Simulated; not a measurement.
Input:

Input:
```yaml
crystal:
  lattice:
    - [3.820007783, 0.0, 0.0]
    - [0.0, 3.820007783, 0.0]
    - [0.0, 0.0, 3.820007783]
  atoms:
    - { symbol: Cu, position: [0.5, 0.0, 0.0] }
    - { symbol: Cu, position: [0.0, 0.5, 0.0] }
    - { symbol: Cu, position: [0.0, 0.0, 0.5] }
    - { symbol: Pd, position: [0.5, 0.5, 0.5] }
    - { symbol: N, position: [0.0, 0.0, 0.0] }
kpoints:
  mp_grid: { grid: [11, 11, 11] }
  band_path:
    path:
      - [[0.0, 0.0, 0.0], [0.0, 0.5, 0.0], [0.5, 0.5, 0.0], [0.0, 0.0, 0.0], [0.5, 0.5, 0.5], [0.0, 0.5, 0.0]]  # Γ-X-M-Γ-R-X
      - [[0.5, 0.5, 0.5], [0.5, 0.5, 0.0]]  # R-M
    npoints: 18
basis: { xc_grid: 2 }
hamiltonian:
  xc: pbesol
  pseudopotentials: { paw: { folder: ./paw }, kind: paw }
scf:
  n_extra_bands: 10
  convergence: { dr2_threshold: 0.0000000001 }
  occupations: { method: gaussian, width: 0.05 }
checkpoint: { write: metal.run }
output:
  forces: true
  stress: true
  eigenvalues: true
  cutoff_correction: 700 eV
  dos:
    e_range: [-15.0, 12.0]
    de: 0.05
    nscf_kmesh: { grid: [16, 16, 16] }
    projected: { site_lists: { cell: [Cu, N, Pd] } }
```

Output (shortened):

```
Pseudopotential: Cu, paw, valence charge 19
Pseudopotential: Pd, paw, valence charge 18
Pseudopotential: N, paw, valence charge 5
Functional definition: PBEsol
Crystal: 5 atoms, lattice volume = 55.743 Å³
Basis set: ecut = 420 eV, 1045 PW (Γ), exchange–correlation on 54×54×54 points (8 copies of the dense FFT grid, shifted against one another)
Bands: 50, of which v1, the nominal top of the filled ones, is band 40 counted from 1 (39 counted from 0)
Symmetry: 48 space group operations
Space group: Pm-3m (ITA 221), of the structure as read, at distance tolerance 3.8e-5 Å
k-points: 56 of 1331
SCF iter   1: F=—  HF=-27054.850949 eV  |F-HF|=—  |Δ(HF+E_count)|=         —  Δρ=1.97e-1  dr2=2.02e1  ethr=3.10e-3  ⟨swp⟩=4.9  Hψ=8927  notcnv=0  defer=10
preconditioner: auto → Kerker (q_TF=auto, 2.898 Å⁻¹)
SCF iter   2: F=—  HF=-27052.211510 eV  |F-HF|=—  |Δ(HF+E_count)|=    2.64e0  Δρ=8.06e-2  dr2=5.13e0  ethr=3.10e-3  ⟨swp⟩=2.2  Hψ=5185  notcnv=0  defer=184
SCF iter   3: F=—  HF=-27051.404070 eV  |F-HF|=—  |Δ(HF+E_count)|=   8.07e-1  Δρ=4.39e-2  dr2=8.42e-1  ethr=3.10e-3  ⟨swp⟩=2.3  Hψ=4013  notcnv=0  defer=183
SCF iter   4: F=—  HF=-27051.211695 eV  |F-HF|=—  |Δ(HF+E_count)|=   1.92e-1  Δρ=1.11e-2  dr2=1.05e-1  ethr=1.05e-3  ⟨swp⟩=2.0  Hψ=4311  notcnv=0  defer=182
SCF iter   5: F=—  HF=-27051.209390 eV  |F-HF|=—  |Δ(HF+E_count)|=   2.30e-3  Δρ=5.56e-3  dr2=3.12e-2  ethr=1.31e-4  ⟨swp⟩=2.1  Hψ=4043  notcnv=0  defer=182
SCF iter   6: F=—  HF=-27051.201122 eV  |F-HF|=—  |Δ(HF+E_count)|=   8.27e-3  Δρ=1.33e-3  dr2=2.43e-3  ethr=3.90e-5  ⟨swp⟩=2.3  Hψ=4251  notcnv=0  defer=182
SCF iter   7: F=—  HF=-27051.200939 eV  |F-HF|=—  |Δ(HF+E_count)|=   1.83e-4  Δρ=5.93e-4  dr2=3.17e-4  ethr=3.04e-6  ⟨swp⟩=2.5  Hψ=5067  notcnv=0  defer=182
SCF iter   8: F=—  HF=-27051.200869 eV  |F-HF|=—  |Δ(HF+E_count)|=   6.97e-5  Δρ=1.40e-4  dr2=1.22e-5  ethr=3.96e-7  ⟨swp⟩=1.4  Hψ=2936  notcnv=0  defer=179
SCF iter  13: F=-27051.200829 eV  HF=-27051.200829 eV  |F-HF|=1.46e-11  |Δ(HF+E_count)|=  1.09e-11  Δρ=1.32e-7  dr2=4.57e-12  ethr=1.00e-12  ⟨swp⟩=8.7  Hψ=10107  notcnv=0
SCF 1 converged in 13 iterations: F = -27051.200829 eV  dr2 = 4.57e-12
NSCF: frozen V_eff on 110 k-points
NSCF: frozen V_eff on 165 k-points
SCF converged after 13 iterations
Free energy (F): -27051.200829 eV
Harris-Foulkes:  -27051.200829 eV  (|F-HF|=1.46e-11)
Internal energy: -27051.200700 eV  (E = F + TS)
E sigma→0 (E₀):  -27051.200765 eV
Entropy (-TS):   -0.000128 eV (-0.026 meV/atom)
Estimated correction to a cutoff of 700 eV: -0.013131 eV
Fermi energy:    17.246698 eV
--- Per-component energies (eV) ---
  E_band       = -1233.635592
  E_kinetic    = 1362.641378
  E_local      = -15952.613257  (includes V_loc(G=0)·N_el)
  E_nonlocal   = 3079.037155
  E_hartree    = 6723.402656
  E_xc         = -402.986636
  E_vxc        = -517.317372  (∫ρ·V_xc dr)
  E_paw        = -9197.671292  (= ΣΔE_a)
  E_vpaw       = -2652.192890  (= ΣTr[D̂ρ^β])
  E_aug_tail   = 0.004315  (compensation charges beyond the density's cutoff)
  E_ewald      = -12663.964250
  E_core_change = 0.949232  (= ΣΔE_core)
  E_smearing   = -0.000128  (= −TS)
  E_closure    = 0.000000  (closes the sum)
  Σ components = -27051.200829   (vs F -27051.200829, Δ=0.00e0)
  [band-id]    e_kinetic+e_local+e_nonlocal+2·e_hartree+e_vxc+e_vpaw+e_augmentation_tail = -1233.635361   (vs E_band -1233.635592, Δ=2.31e-4)
--- Forces (eV/Å), atoms counted from 1 ---
  atom   1  Cu     0.00000000     0.00000000     0.00000000
  atom   2  Cu     0.00000000     0.00000000     0.00000000
  atom   3  Cu     0.00000000     0.00000000     0.00000000
  atom   4  Pd     0.00000000     0.00000000     0.00000000
  atom   5  N      0.00000000     0.00000000     0.00000000
  max |Σ_I F_I| component: 0.0 eV/Å
--- Stress (GPa, compression-positive) ---
       -0.021337       0.000000       0.000000
        0.000000      -0.021337       0.000000
        0.000000       0.000000      -0.021337
  P = ⅓ Tr σ = -0.0213 GPa (-0.213 kbar)
--- Band table (eV; the first three rows and the last of 56) ---
  k-point 0: bands = ["-95.7045", "-95.6978", "-95.6978", "-66.6424", "-53.4853", "-53.4853", "-53.4853", "-53.1020", "-53.1020", "-53.1020", "-53.0979", "-53.0979", "-53.0979", "-32.4274", "-32.4274", "-32.4274", "-0.0688", "10.0510", "11.8510", "11.8510", …
  k-point 1: bands = ["-95.7044", "-95.6979", "-95.6978", "-66.6424", "-53.4852", "-53.4852", "-53.4852", "-53.1021", "-53.1020", "-53.1020", "-53.0980", "-53.0980", "-53.0979", "-32.4278", "-32.4274", "-32.4274", "-0.0361", "10.0632", "11.5310", "11.6826", …
  k-point 2: bands = ["-95.7041", "-95.6983", "-95.6978", "-66.6423", "-53.4851", "-53.4851", "-53.4851", "-53.1023", "-53.1018", "-53.1018", "-53.0983", "-53.0983", "-53.0980", "-32.4288", "-32.4274", "-32.4274", "0.0545", "9.9707", "11.1474", "11.4252", …
  k-point 55: bands = ["-95.7001", "-95.7000", "-95.7000", "-66.6421", "-53.5205", "-53.4664", "-53.4664", "-53.1164", "-53.1164", "-53.1164", "-53.0849", "-53.0849", "-53.0848", "-32.4310", "-32.4310", "-32.4310", "1.2642", "8.7578", "8.7578", "8.7741", …
```

Cost: around 30 core-seconds (rough) on shared cores.

The first step of the workflow began from a Materials Project structure, measured or hypothetical; the Crystallography Open Database copy checked does not list it. Its standing as an ambient phase is unchecked. The cell was relaxed with PBEsol under the symmetry of its start; of distortions, only those at the zone centre were tested. The run is not spin-polarised. A small band overlap can be real or an error of a semilocal functional. Scalar-relativistic: spin–orbit coupling is off unless named, which matters more the heavier the elements.

Potentials: the earlier of the program's two PAW sets. The files were generated under PBE; for other functionals the program regenerates the frozen cores, and for LDA and PBEsol the local potential too.

The program is a plane-wave DFT code.
